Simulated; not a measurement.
Mg2SnO4:
```xyz
14
Lattice="0.0000 4.2919 4.2919 4.2919 0.0000 4.2919 4.2919 4.2919 0.0000" Properties=species:S:1:pos:R:3 pbc="T T T"
Mg     5.3648     5.3648     5.3648
Mg     5.3648     3.2189     3.2189
Mg     3.2189     5.3648     3.2189
Mg     3.2189     3.2189     5.3648
Sn     2.1459     2.1459     2.1459
Sn     0.0000     0.0000     0.0000
O      7.4442     7.4442     7.4442
O      7.4442     5.4313     5.4313
O      5.4313     7.4442     5.4313
O      5.4313     5.4313     7.4442
O      3.2854     3.2854     3.2854
O      3.2854     5.2983     5.2983
O      5.2983     3.2854     5.2983
O      5.2983     5.2983     3.2854
```

Relaxed with PBEsol. Special points in fractions of this cell's reciprocal vectors: Γ (0.000, 0.000, 0.000); X (0.500, 0.000, 0.500); U (0.625, 0.250, 0.625); K (0.375, 0.375, 0.750); L (0.500, 0.500, 0.500); W (0.500, 0.250, 0.750).

Q: List the band energies nearest the valence-band maximum at these points for the unnamed program at the PBEsol with spin–orbit coupling level (PAW).

A: In eV from the valence-band maximum; about four levels below and three above (degenerate sets whole), none deeper than 8.9 eV; points with the same levels are listed once.

```tsv
k	below	above
Γ	0.00 0.00 0.00 0.00	2.01 2.01 4.00 4.00
X	-0.32 -0.32 -0.32 -0.32	4.44 4.44 4.44 4.44
U	-0.52 -0.52 -0.23 -0.23	4.39 4.39 4.48 4.48
L	-0.25 -0.25 -0.24 -0.24 -0.23 -0.23	3.89 3.89 4.13 4.13
W	-0.44 -0.44 -0.44 -0.44 -0.44 -0.44	4.49 4.49 4.49 4.49
```

Space group Fd-3m (spinel). The cell is a constructed one: a structure type filled with these elements; the Crystallography Open Database copy checked does not list it. Its standing as an ambient phase is unchecked. Symmetry was held in the PBEsol relaxation; its stability against distortions is not shown here.

Potentials: the earlier of the program's two PAW sets. The files were generated under PBE; for other functionals the program regenerates the frozen cores, and for LDA and PBEsol the local potential too.
